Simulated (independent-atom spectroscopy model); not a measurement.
X-ray reflectivity of Rh / In / ZnO / InP

Simulated: specular X-ray reflectivity by Parratt recursion with Névot-Croce roughness and Henke factors; no beam divergence or background; θ is the grazing angle of incidence, not 2θ. Photon energy 17479.3 eV; layers from the top.

```
layer  density (g/cm³)  thickness (nm)  roughness of its top (nm)
   Rh            11.54              37                       0.19
   In             7.27            1.73                       0.58
  ZnO             4.82            48.1                       0.29
  InP             4.81       substrate                       0.95
```

```
θ (°)  log₁₀ R
 0.06    -0.01
 0.07    -0.01
 0.08    -0.01
 0.09    -0.01
  0.1    -0.01
 0.11    -0.01
 0.12    -0.01
 0.13    -0.01
 0.14    -0.02
 0.15    -0.02
 0.16    -0.02
 0.17    -0.03
 0.18    -0.03
 0.19    -0.04
  0.2    -0.06
 0.21    -0.16
 0.22    -0.50
 0.23    -0.72
 0.24    -1.05
 0.25    -0.79
 0.26    -1.33
 0.27    -1.47
 0.28    -1.14
 0.29    -1.35
  0.3    -1.94
 0.31    -1.67
 0.32    -1.46
 0.33    -1.68
 0.34    -2.16
 0.35    -2.05
 0.36    -1.78
 0.37    -1.87
 0.38    -2.22
 0.39    -2.43
  0.4    -2.14
 0.41    -2.07
 0.42    -2.23
 0.43    -2.55
 0.44    -2.55
 0.45    -2.35
```

The reflectivity stays below one half from 0.22° on. Away from its ends the grid shows 6 minima deeper than 0.02 in log₁₀ R, and log₁₀ R is -2.4 at 0.45°. Above the critical angle this step would barely resolve the fastest fringes.
